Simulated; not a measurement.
Input file for the program:

Input:
```yaml
crystal:
  lattice:
    - [3.7705974012, 0.0, 0.0]
    - [0.0, 3.7705974012, 0.0]
    - [0.0, 0.0, 5.354905957]
  atoms:
    - { symbol: Y, position: [0.5, 0.0, 0.7131755562] }
    - { symbol: Y, position: [0.0, 0.5, 0.2868244438] }
    - { symbol: O, position: [0.0, 0.0, 0.5] }
    - { symbol: O, position: [0.5, 0.5, 0.5] }
    - { symbol: F, position: [0.5, 0.5, 0.0] }
    - { symbol: F, position: [0.0, 0.0, 0.0] }
kpoints:
  mp_grid: { grid: [6, 6, 4] }
hamiltonian:
  xc: lda
  pseudopotentials: { kind: paw }
scf:
  occupations: { method: fixed }
phonons:
  method: dfpt
  response_accuracy: low
  qmesh: [3, 3, 2]
  interpolated_qmesh: [14, 14, 10]
  dielectric: true
  rigid_motions: translations
  temperatures: { t_max: 1000, t_step: 50 }
  qpath:
    path:
      - [[0.0, 0.0, 0.0], [0.0, 0.5, 0.0], [0.5, 0.5, 0.0], [0.0, 0.0, 0.0], [0.0, 0.0, 0.5], [0.0, 0.5, 0.5], [0.5, 0.5, 0.5], [0.0, 0.0, 0.5]]  # Γ-X-M-Γ-Z-R-A-Z
      - [[0.0, 0.5, 0.0], [0.0, 0.5, 0.5]]  # X-R
      - [[0.5, 0.5, 0.0], [0.5, 0.5, 0.5]]  # M-A
    npoints: 9
```

Output (shortened):

```
WARN phonons: the dynamical matrix that this run interpolates holds no multipole term above the dipole-dipole one, and a site of this crystal is no centre of …
zone centre: on kpoints.mp_grid the ground state, and the responses unless they are solved on pairs of k-points, stand on 56 of the mesh's 144 k-points, …
Pseudopotentials: kind: paw
Pseudopotential: Y, paw, valence charge 11
Pseudopotential: O, paw, valence charge 6
Pseudopotential: F, paw, valence charge 7
Functional definition: SPW92
Crystal: 6 atoms, lattice volume = 76.133 Å³
Basis set: ecut = 420 eV, 1465 PW (Γ), exchange–correlation on 60×60×72 points (8 copies of the dense FFT grid, shifted against one another)
Bands: 30, of which v1, the nominal top of the filled ones, is band 24 counted from 1 (23 counted from 0)
Symmetry: 16 space group operations
k-points: 56 of 144 (irreducible under 2 space group operations, time reversal used)
PAW frozen core: Y, regenerated for the run's functional, and the local potential with it
PAW frozen core: O, regenerated for the run's functional, and the local potential with it
PAW frozen core: F, regenerated for the run's functional, and the local potential with it
Initial wavefunctions: pseudopotential atomic-orbital guess
Eigensolver: davidson
Functional: x = slater, c = lda
all-band conjugate gradients solve this SCF's bands
SCF 1 converged in 9 iterations: F = -10202.485266 eV  dr2 = 1.63e-11
── the response to a field inside a basis, on 6×6×4 k-points: an SCF that follows is theirs, and a resumed run solves both again ──
Crystal: 6 atoms, lattice volume = 76.133 Å³
Bands: 25, of which v1, the nominal top of the filled ones, is band 24 counted from 1 (23 counted from 0)
k-points: 12 of 144
Initial density: handed on by an earlier stage of this run
Initial wavefunctions: pseudopotential atomic-orbital guess (no wavefunctions were taken with the density)
Eigensolver: Dense (12 Hₖ)
all-band conjugate gradients don't solve this SCF's bands (scf.eigensolver.kind)
SCF 1 converged in 5 iterations: F = -10202.483404 eV  dr2 = 1.09e-8
SCF converged after 9 iterations
Free energy (F): -10202.485266 eV
Harris-Foulkes:  -10202.485266 eV  (|F-HF|=9.09e-12)
Internal energy: -10202.485266 eV  (E = F + TS)
E sigma→0 (E₀):  -10202.485266 eV
Fermi energy:    8.578662 eV
--- Per-component energies (eV) ---
  E_band       = -198.926774
  E_kinetic    = 1379.770873
  E_local      = -2710.687499  (includes V_loc(G=0)·N_el)
  E_nonlocal   = 358.814006
  E_hartree    = 944.127882
  E_xc         = -650.463589
  E_vxc        = -793.417410  (∫ρ·V_xc dr)
  E_paw        = -6118.776986  (= ΣΔE_a)
  E_vpaw       = -321.671812  (= ΣTr[D̂ρ^β])
  E_aug_tail   = 0.009204  (compensation charges beyond the density's cutoff)
  E_ewald      = -3406.358675
  E_core_change = 1.079518  (= ΣΔE_core)
  E_smearing   =  0.000000  (= −TS)
  E_closure    = 0.000000  (closes the sum)
  Σ components = -10202.485266   (vs F -10202.485266, Δ=0.00e0)
--- Band table (eV; the first three rows and the last of 56) ---
  k-point 0: bands = ["-30.9225", "-30.8124", "-14.2721", "-13.1627", "-11.4306", "-11.1145", "-11.1145", "-10.8586", "-10.8142", "-10.8142", "-6.5976", "-6.1403", "3.2473", "3.4729", "3.4729", "3.7816", "5.4566", "5.4566", "6.1137", "6.1137", "6.9728", …
  k-point 1: bands = ["-30.9141", "-30.8210", "-14.2479", "-13.1603", "-11.7049", "-11.0927", "-11.0927", "-10.8374", "-10.8374", "-10.5551", "-6.6170", "-6.2231", "3.5196", "3.5196", "3.5971", "4.0923", "5.2623", "5.2623", "6.2285", "6.2285", "6.4226", …
  k-point 2: bands = ["-30.9038", "-30.8315", "-14.2223", "-13.1578", "-11.8835", "-11.0658", "-11.0658", "-10.8656", "-10.8656", "-10.3457", "-6.6363", "-6.3081", "3.5728", "3.5728", "4.1262", "4.5295", "5.0971", "5.0971", "5.7125", "6.3115", "6.3115", …
  k-point 55: bands = ["-30.8239", "-30.8239", "-13.8792", "-13.8792", "-12.0924", "-12.0924", "-11.1181", "-11.1181", "-10.5111", "-10.5111", "-5.5715", "-5.5715", "3.2765", "3.2765", "4.5125", "4.5125", "5.5404", "5.5404", "5.6440", "5.6440", "7.7848", …
  band table: 30 of 30 bands, residual norms ≤ 1.0e-3 eV
--- Phonons (Γ-DFPT): 6 representative perturbations + reference, on 56 of 144 k-points (Σ response iterations 18) ---
  k mesh reduced under 2 symmetry operations, with k and −k counted as one. Each operation leaves every solved perturbation unchanged …
  ASR residual: 1.917e-4 → 0.000e0 eV/Å²; symmetrization residual: 3.068e-5 eV/Å²
  ASR residual per site (eV/Å²): 5.01e-5 5.01e-5 1.92e-4 1.92e-4 1.27e-4 1.27e-4
  Γ frequencies (cm⁻¹): 0.00 0.00 0.00 152.35 152.35 167.22 167.22 181.81 280.23 297.18 309.99 309.99 380.64 380.64 435.13 552.46 552.46 555.83
  ε∞ (high-frequency dielectric tensor):
        3.640443     0.000000     0.000000
        0.000000     3.640443     0.000000
        0.000000     0.000000     3.160856
  ε⁰ (static dielectric tensor: ions relaxed, cell fixed):
       15.098670     0.000000     0.000000
        0.000000    15.098670     0.000000
        0.000000     0.000000     9.219364
  ε⁰ − ε∞ (ionic part):
       11.458227     0.000000     0.000000
        0.000000    11.458227     0.000000
        0.000000     0.000000     6.058508
  softest optical mode at Γ: 152.35 cm⁻¹; the repairs (sum rule, projections) moved no ω² at Γ by more than (3.56 cm⁻¹)²
  Born effective charges Z* (e; rows j = field, columns β = displacement):
    site 0:
         3.91419    0.00000    0.00000
         0.00000    3.91419    0.00000
         0.00000    0.00000    3.28751
    site 1:
         3.91419    0.00000    0.00000
         0.00000    3.91419    0.00000
         0.00000    0.00000    3.28751
    site 2:
        -2.65235    0.00000    0.00000
         0.00000   -2.65235    0.00000
         0.00000    0.00000   -1.65089
    site 3:
        -2.65235    0.00000    0.00000
         0.00000   -2.65235    0.00000
         0.00000    0.00000   -1.65089
    site 4:
        -1.26184    0.00000    0.00000
         0.00000   -1.26184    0.00000
         0.00000    0.00000   -1.63663
    site 5:
        -1.26184    0.00000    0.00000
         0.00000   -1.26184    0.00000
         0.00000    0.00000   -1.63663
  Z* charge neutrality: 1.186e-3 e pre-enforcement
  solved inside a basis spanned on kpoints, on 6×6×4 k-points, its susceptibility summed on 8×8×6: ε∞ is read to err by 8.9e-3, Z* by 1.3e-2 e (field_mesh …
  optical modes at Γ without the LO–TO term, one row a degenerate level:
      ω (cm⁻¹)  modes    IR ((D/Å)²/amu)
        152.35      2            10.3599
        167.22      2             0.0000
        181.81      1             0.0000
        280.23      1            15.9635
        297.18      1             0.0000
        309.99      2             0.0000
        380.64      2            53.8551
        435.13      1             0.0000
        552.46      2             0.0000
        555.83      1             4.0112
  optical modes at Γ + LO–TO along q̂ = [1.0000, 0.0000, 0.0000]:
      ω (cm⁻¹)  modes    IR ((D/Å)²/amu)
        152.35      1             5.1800
        167.22      2             0.0000
        181.81      1             0.0000
        192.02      1             0.5615
        280.23      1            15.9635
        297.18      1             0.0000
        309.99      2             0.0000
        380.64      1            26.9276
        435.13      1             0.0000
        552.46      2             0.0000
        555.83      1             4.0112
        615.07      1            31.5460
  optical modes at Γ + LO–TO along q̂ = [0.0000, 1.0000, 0.0000]:
      ω (cm⁻¹)  modes    IR ((D/Å)²/amu)
        152.35      1             5.1800
        167.22      2             0.0000
        181.81      1             0.0000
        192.02      1             0.5615
        280.23      1            15.9635
        297.18      1             0.0000
        309.99      2             0.0000
        380.64      1            26.9276
        435.13      1             0.0000
        552.46      2             0.0000
        555.83      1             4.0112
        615.07      1            31.5460
  optical modes at Γ + LO–TO along q̂ = [0.0000, 0.0000, 1.0000]:
      ω (cm⁻¹)  modes    IR ((D/Å)²/amu)
        152.35      2            10.3599
        167.22      2             0.0000
        181.81      1             0.0000
        297.18      1             0.0000
        309.99      2             0.0000
        380.64      2            53.8551
        433.47      1             7.9148
        435.13      1             0.0000
        552.46      2             0.0000
        613.69      1            12.0600
  non-analytic LO–TO correction: the dipole-dipole term of the run's Born effective charges and high-frequency dielectric tensor (where they are solved with …
--- Phonons (arbitrary-q DFPT): 6 irreducible q on the 3×3×2 mesh ---
  q = [0.0000, 0.0000, 0.0000] (star 1, of the zone-centre solve; hermiticity 2.51e-6, symmetrization 1.26e-6):  0.00 0.00 0.00 152.35 152.35 167.22 167.22 181.81 280.23 297.18 309.99 309.99 380.64 380.64 435.13 552.46 552.46 555.83
  q = [0.0000, 0.0000, -0.5000] (star 1, 6 solved perturbations in 234 linear systems a pass and spin channel, the states on 48 of 144 k-point pairs; hermiticity 4.38e-5, symmetrization 1.15e-5): 67.64 67.64 118.82 118.82 174.50 177.00 177.00 236.86 296.88 …
  q = [0.0000, 0.3333, 0.0000] (star 4, 9 solved perturbations on 72 of 144 k-point pairs; hermiticity 2.56e-6, symmetrization 2.10e-11): 90.96 112.98 147.32 155.52 202.90 212.28 231.44 240.22 262.90 266.90 279.74 299.08 432.39 443.36 493.95 517.67 569.22 590.72
  q = [0.0000, 0.3333, -0.5000] (star 4, 9 solved perturbations on 72 of 144 k-point pairs; hermiticity 4.80e-5, symmetrization 1.60e-5): 118.78 129.47 132.44 145.99 199.82 202.75 247.25 263.60 275.43 297.40 313.73 323.55 409.88 434.54 496.44 518.20 544.36 578.73
  q = [0.3333, 0.3333, 0.0000] (star 4, 6 solved perturbations in 513 linear systems a pass and spin channel, the states on 108 of 144 k-point pairs; hermiticity 1.50e-6, symmetrization 3.84e-11): 105.26 114.34 122.74 179.98 186.21 208.25 233.36 261.72 266.14 …
  q = [0.3333, 0.3333, -0.5000] (star 4, 6 solved perturbations in 513 linear systems a pass and spin channel, the states on 108 of 144 k-point pairs; hermiticity 3.10e-5, symmetrization 1.01e-5): 115.04 141.28 158.56 169.56 197.77 225.38 237.83 255.38 306.80 …
  sum rule: each row above includes the acoustic sum rule's correction from the zone centre's row sums; it moved no ω² by more than (1.81 cm⁻¹)²
  mesh force constants: q→R imaginary residual 1.42e-16; ASR residual 1.917e-4 → 0.000e0 eV/Å²; symmetrization residual 7.105e-15 eV/Å²
  interpolated dispersion: 85 rows × 18 modes
  density of states and harmonic sums: on the 14×14×10 q-mesh, interpolated from the force constants of a 3×3×2 supercell (with the dipole–dipole term)
  largest difference from the sums on the solved wave vectors: F 3.26e-2 eV, S 4.70e-5 and C_V 1.41e-5 eV/K
  zero-point energy: 0.343476 eV/cell   skipped modes (ω ≤ 0): 3   left out of the sums: 8.50e-5 of the cell's modes …
```

Cost: around 11 core-minutes (rough) on shared cores.

Space group P4/nmm. The first step of the workflow began from a Materials Project structure, measured or hypothetical; the Crystallography Open Database copy checked does not list it. COD files the formula under space group No. 166, so this cell is another polymorph or a model. Its standing as an ambient phase is unchecked. Symmetry was held in the LDA relaxation. The run is not spin-polarised. Spin–orbit coupling is left out wherever it is not named.

Potentials: the later of the program's two PAW sets.

The program is a plane-wave DFT code.
